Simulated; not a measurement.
## How far is this ScGaS from the hull?

Level of theory: DFT PBE, scalar-relativistic, plane waves, PAW. All cells share a 420 eV cutoff and Γ-centred k meshes spaced at most about 0.3 Å⁻¹ (about 0.25 or finer for metals, 2π included). No spin polarisation.

Formation energies are uncorrected and refer to the elements' standard structures at the same level.

Temperature and zero-point effects are left out. The reference form of S is held partly by dispersion forces, which this level lacks.

The competitors are the elements and 11 reference phases of this chemical system (from databases or known types, among them Ga2S3, GaS, Sc2S3, Sc3Ga, Sc3Ga2, Sc3Ga5, Sc5Ga3, ScGa), relaxed at the same level; other known phases may be missing.

The candidate was reached from: SrAgP type (P6_3/mmc).

```cif
data_structure
_symmetry_space_group_name_H-M 'P6_3/mmc'
_symmetry_Int_Tables_number 194
_cell_length_a 4.3209
_cell_length_b 4.3209
_cell_length_c 7.0419
_cell_angle_alpha 90.000
_cell_angle_beta 90.000
_cell_angle_gamma 120.000
_cell_volume 113.86
loop_
_atom_site_label
_atom_site_type_symbol
_atom_site_symmetry_multiplicity
_atom_site_Wyckoff_symbol
_atom_site_fract_x
_atom_site_fract_y
_atom_site_fract_z
_atom_site_occupancy
Sc1 Sc 2 a 0.00000 0.00000 0.00000 1
Ga1 Ga 2 d 0.33333 0.66667 0.75000 1
S1 S 2 c 0.33333 0.66667 0.25000 1
```

The lowest competing mixture at this composition:

```csv
phase,space group,source,share of atoms,ΔE_f (eV/atom)
ScGa3,Pm-3m (No. 221),COD,0.4444,-0.498
Sc2S3,Fddd (No. 70),Materials Project,0.5556,-1.936
```

Q: What are the hull's energy here, the candidate's formation energy and its margin?

A: The hull lies at -1.297 eV/atom, the weighted sum of the last column. The candidate has -0.384 eV/atom, which is 0.91 eV/atom above it. The candidate matches no cell in the subsets of the Crystallography Open Database and the Materials Project at hand. The margin is far too high for a likely synthesis.
